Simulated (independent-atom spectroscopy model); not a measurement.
**Angle-resolved photoemission from 0.88 nm Pd on Si**

Model calculation of the angle-resolved photoelectron peak ratio of a uniform film on a substrate, with effective attenuation lengths from TPP-2M inelastic mean free paths (nominal band gaps) corrected for elastic scattering by the single-scattering albedo, Dirac-Hartree-Slater cross sections, magic-angle geometry in the dipole approximation. Angles are from the surface normal. Film Pd (10.64 g/cm³) on Si (2.33 g/cm³), photon energy 1486.7 eV, peaks Pd 3d5/2 (film) and Si 2s (substrate).

Attenuation lengths: 1.28 nm for the film peak in the film, 1.45 nm for the substrate peak in the film and 2.75 nm in the substrate.

The ratio is R = R∞·[1 − exp(−d/(L_f cos θ))]/exp(−d/(L_s cos θ)), with L_f and L_s the first two lengths and R∞ = 5.513 the ratio of the bulk signals, which holds the third.

| emission angle (°) | film/substrate ratio |
| --- | --- |
| 0 | 5.01 |
| 10 | 5.11 |
| 20 | 5.44 |
| 30 | 6.07 |
| 40 | 7.18 |
| 45 | 8.05 |
| 50 | 9.27 |
| 55 | 11.0 |
